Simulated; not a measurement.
Consider the following.

SiO₂:
Space group P4₃2₁2 (No. 96); a = 5.0284 Å, b = 5.0284 Å, c = 7.0105 Å, α = 90.00°, β = 90.00°, γ = 90.00°

```json
[
 {"atom": "Si", "site": "4a", "symmetry": "..2", "x": "0.2020", "y": "0.2020", "z": "0.0000"},
 {"atom": "O", "site": "8b", "symmetry": "1", "x": "0.3981", "y": "0.2604", "z": "0.1783"}
]
```

This is the PBEsol-relaxed structure.

### Question
All from DFT-PBEsol with PAW potentials, unless another level is named. Give the HSE06 gap on the PBEsol cell.

### Answer
7.40 eV.

### Question
Next, the formation energy from the elements (no fitted shifts)?

### Answer
-2.81 eV/atom.

### Question
Predict the band gap.

### Answer
5.57 eV (direct).

### Question
And the hole effective mass?

### Answer
1.6, 1.9, 1.9 mₑ (principal values).

### Question
Next, the valence-band maximum?

### Answer
at Γ.

Space group P4_32_12. The first step of the workflow began from a Materials Project structure, measured or hypothetical; the Crystallography Open Database files this formula in space group No. 96, but the cells were not matched. It is not the phase usual at ambient conditions (space group No. 92, 152, 154). The cell was relaxed with PBEsol under the symmetry of its start; whether a distortion lowers the energy is not shown. The references are the lowest solids computed at this level, not always the standard phases (solids in place of the gases).

Potentials: the earlier of the program's two PAW sets. The files were generated under PBE; for other functionals the program regenerates the frozen cores, and for LDA and PBEsol the local potential too.
